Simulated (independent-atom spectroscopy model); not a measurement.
## X-ray reflectivity of C / CaF₂ / LiNbO₃ / Si

Simulated: specular X-ray reflectivity by Parratt recursion with Névot-Croce roughness and Henke factors; no beam divergence or background; θ is the grazing angle of incidence, not 2θ. Photon energy 17479.3 eV; layers from the top.

```
 layer  density (g/cm³)  thickness (nm)  roughness of its top (nm)
     C              1.9            15.6                        0.7
  CaF₂             3.13            13.4                       0.82
LiNbO₃              4.3            7.41                       0.42
    Si             2.33       substrate                       0.52
```

| θ (°) | log₁₀ R |
| --- | --- |
| 0.06 | 0.00 |
| 0.07 | 0.00 |
| 0.08 | 0.00 |
| 0.09 | 0.00 |
| 0.1 | -0.01 |
| 0.11 | -0.07 |
| 0.12 | -0.35 |
| 0.13 | -0.49 |
| 0.14 | -0.81 |
| 0.15 | -1.94 |
| 0.16 | -1.73 |
| 0.17 | -1.23 |
| 0.18 | -1.26 |
| 0.19 | -1.57 |
| 0.2 | -2.18 |
| 0.21 | -2.46 |
| 0.22 | -2.24 |
| 0.23 | -2.33 |
| 0.24 | -2.89 |
| 0.25 | -4.10 |
| 0.26 | -2.80 |
| 0.27 | -2.50 |
| 0.28 | -2.53 |
| 0.29 | -2.82 |
| 0.3 | -3.36 |
| 0.31 | -3.60 |
| 0.32 | -3.39 |
| 0.33 | -3.50 |
| 0.34 | -4.14 |
| 0.35 | -4.09 |
| 0.36 | -3.38 |
| 0.37 | -3.14 |
| 0.38 | -3.17 |
| 0.39 | -3.49 |
| 0.4 | -4.45 |
| 0.41 | -4.36 |
| 0.42 | -3.60 |
| 0.43 | -3.40 |
| 0.44 | -3.47 |
| 0.45 | -3.78 |
| 0.46 | -4.29 |
| 0.47 | -4.22 |
| 0.48 | -3.92 |
| 0.49 | -3.88 |
| 0.5 | -4.11 |
| 0.51 | -4.71 |
| 0.52 | -5.22 |
| 0.53 | -4.50 |
| 0.54 | -4.28 |
| 0.55 | -4.36 |
| 0.56 | -4.76 |
| 0.57 | -5.68 |
| 0.58 | -5.31 |
| 0.59 | -4.93 |
| 0.6 | -5.03 |
| 0.61 | -5.76 |
| 0.62 | -5.54 |
| 0.63 | -4.77 |
| 0.64 | -4.49 |
| 0.65 | -4.46 |

The reflectivity stays below one half from 0.12° on. Away from its ends the grid shows 10 minima deeper than 0.02 in log₁₀ R, and log₁₀ R is -4.5 at 0.65°.
